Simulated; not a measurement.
GaAs (wurtzite), relaxed with LDA (plane waves, PAW): a = b = 3.948 Å, c = 6.510 Å, α = β = 90.00°, γ = 120.00°.

* **gap (eV)**: 0.50
* **B₀ by P(V) fit (GPa)**: 73.8

Q: The same phase is relaxed and computed with HSE06 in the same code. What are the cell and these values now?

A: a = 4.0073 Å, b = 4.0073 Å, c = 6.5986 Å, α = 90.00°, β = 90.00°, γ = 120.00°.

gap (eV): 1.29
B₀ by P(V) fit (GPa): 71.9

Not the usual ambient phase: GaAs, wurtzite. All cells were relaxed under the symmetry of their starts (and spin orders); stability against distortions was not tested throughout. Spin–orbit coupling is left out wherever it is not named.

Potentials: the earlier of the program's two PAW sets. The files were generated under PBE; for other functionals the program regenerates the frozen cores, and for LDA and PBEsol the local potential too.

The program is a plane-wave DFT code.
